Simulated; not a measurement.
Input file for the program:

Input:
```yaml
crystal:
  lattice:
    - [0.0, 2.7375420464, 2.7375420464]
    - [2.7375420464, 0.0, 2.7375420464]
    - [2.7375420464, 2.7375420464, 0.0]
  atoms:
    - { symbol: Al, position: [0.0, 0.0, 0.0] }
    - { symbol: P, position: [0.25, 0.25, 0.25] }
kpoints:
  mp_grid: { grid: [7, 7, 7] }
hamiltonian:
  xc: hse06
  pseudopotentials: { paw: { folder: ./paw }, kind: paw }
scf:
  occupations: { method: fixed }
checkpoint: { read: static.run }
output: { bader: true, populations: true }
```

Output (shortened):

```
WARN checkpoint.read: basis.xc_grid differs: saved 2, current 1 (points along each axis for each point of the dense box …
WARN checkpoint.read: where the exact-exchange loop starts from the saved orbitals it accepts no state on its first cycle, because this run solves another …
Pseudopotential: Al, paw, valence charge 3
Pseudopotential: P, paw, valence charge 5
Functional definition: HSE06
davidson cushion auto → on  (no smearing: the cushion is to keep the highest requested band from converging to the state above it …
Crystal: 2 atoms, lattice volume = 41.031 Å³
Basis set: ecut = 420 eV, 821 PW (Γ)
Bands: 8, of which v1, the nominal top of the filled ones, is band 4 counted from 1 (3 counted from 0)
Symmetry: 24 space group operations
Space group: F-43m (ITA 216), of the structure as read, at distance tolerance 3.4e-5 Å
k-points: 20 of 343 (time reversal used)
Exchange kernel: α = 0.2500, screened, ω = 0.2079 Å⁻¹, Wigner–Seitz truncation, v(0) = 1046.8913 eV·Å³, q-mesh 7×7×7, nearest image of the exchange supercell L …
Frozen-core exchange: fock
iter 1 solved again at ethr=9.24e-11 eV; its pass at ethr=1.00e-1 eV (dr2=7.39e-9 eV) is discarded
SCF iter   1: F=—  HF=-1295.450306 eV  |F-HF|=—  |Δ(HF+E_count)|=         —  Δρ=5.29e-6  dr2=1.13e-8  ethr=9.24e-11  ⟨swp⟩=4.0  Hψ=888  notcnv=0
preconditioner: auto → none
SCF iter   2: F=-1295.450306 eV  HF=-1295.450306 eV  |F-HF|=2.11e-10  |Δ(HF+E_count)|=   1.62e-9  Δρ=2.20e-6  dr2=2.16e-9  ethr=9.24e-11  ⟨swp⟩=2.1  Hψ=404  notcnv=0
SCF 1 converged in 2 iterations: F = -1295.450306 eV  dr2 = 2.16e-9
hybrid outer 1: dexx = +5.201e-9 eV, tail = 2.67e-7 eV
Crystal: 2 atoms, lattice volume = 41.031 Å³
Exchange kernel: α = 0.2500, screened, ω = 0.2079 Å⁻¹, Wigner–Seitz truncation, v(0) = 1046.8913 eV·Å³, q-mesh 7×7×7, nearest image of the exchange supercell L …
Frozen-core exchange: fock
SCF iter   1: F=—  HF=-1295.450310 eV  |F-HF|=—  |Δ(HF+E_count)|=         —  Δρ=3.39e-6  dr2=7.94e-9  ethr=1.67e-8  ⟨swp⟩=2.0  Hψ=400  notcnv=0
preconditioner: auto → none
iter 2 solved again at ethr=4.66e-12 eV; its pass at ethr=9.00e-11 eV (dr2=3.73e-10 eV) is discarded
SCF iter   2: F=-1295.450310 eV  HF=-1295.450310 eV  |F-HF|=3.89e-11  |Δ(HF+E_count)|=   2.21e-9  Δρ=1.19e-6  dr2=9.42e-10  ethr=4.66e-12  ⟨swp⟩=3.5  Hψ=912  notcnv=0
SCF 2 converged in 2 iterations: F = -1295.450310 eV  dr2 = 9.42e-10
hybrid outer 2: dexx = +4.791e-9 eV, tail = 1.90e-9 eV, Δε = 2.74e-4 eV (about 2.98e-5 eV left of the loop's levels)
hybrid SCF converged: 2 outer / 4 inner (+0 warm-up), last move |dexx| = 4.79e-9 eV, tail = 1.90e-9 eV
Stability not checked (fock_operator)
Free energy (F): -1295.450310 eV
Frozen-core exchange: fock
Harris-Foulkes:  -1295.450310 eV  (|F-HF|=3.89e-11)
Internal energy: -1295.450310 eV  (E = F + TS)
E sigma→0 (E₀):  -1295.450310 eV
Fermi energy:    4.480633 eV
--- Per-component energies (eV) ---
  E_band       = -3.106008
  E_kinetic    = 92.278279
  E_local      = -78.515922  (includes V_loc(G=0)·N_el)
  E_nonlocal   = 41.603442
  E_hartree    = 25.315192
  E_xc         = -90.300397
  E_vxc        = -73.994761  (∫ρ·V_xc dr)
  E_exx        = -11.849925  (= α·E_x^exact, valence–valence)
  E_paw        = -1037.232054  (= ΣΔE_a)
  E_vpaw       = -11.407603  (= ΣTr[D̂ρ^β])
  E_aug_tail   = -0.000002  (compensation charges beyond the density's cutoff)
  E_ewald      = -236.628422
  E_core_change = -0.120500  (= ΣΔE_core)
  E_smearing   =  0.000000  (= −TS)
  E_closure    =  0.000000  (closes the sum)
  Σ components = -1295.450310   (vs F -1295.450310, Δ=-2.27e-13)
  [band-id]    e_kinetic+e_local+e_nonlocal+2·e_hartree+e_vxc+2·e_exx+e_vpaw+e_augmentation_tail = -3.106033   (vs E_band -3.106008, Δ=-2.45e-5)
--- Band table (eV; the first three rows and the last of 20) ---
  k-point 0: bands = ["-8.2175", "4.4806", "4.4806", "4.4806", "8.6516", "9.9757"]
  k-point 1: bands = ["-7.9721", "2.8947", "4.2817", "4.2817", "9.0506", "10.3477"]
  k-point 2: bands = ["-7.2999", "0.4675", "3.9177", "3.9177", "8.5290", "10.5674"]
  k-point 19: bands = ["-5.6773", "-0.8990", "0.8241", "2.0425", "8.9605", "11.1155"]
  guard bands above this table: 2 of the run's 8 bands. The solve was not asked for them (output.publish_guard_bands: true or output.eigenvalues …
--- Löwdin populations: 2 sites ---
  site symbol       q [e]
     0     Al      2.5491
     1      P      5.3903
  spilling = 0.007577 (of n_electrons = 8.000000)
--- Bader charges: 2 sites ---
  site symbol  charge [e]  shift [e]
     0     Al      2.1631     0.0016
     1      P     -2.1630     0.0016
  shift: an alarm, by how much a part of what the PAW files miss would move the charge. Where it is large, compare
  with a run on PAW files of another source; a small one proves nothing
  estimated error of the sums over rays = 4.1e-4 e
```

Cost: about 28 core-seconds (a rough figure) on shared cores.

The HSE06 relaxation kept the symmetry of its start.

Potentials: the earlier of the program's two PAW sets. The files were generated under PBE; for other functionals the program regenerates the frozen cores, and for LDA and PBEsol the local potential too.

The program is a plane-wave DFT code.
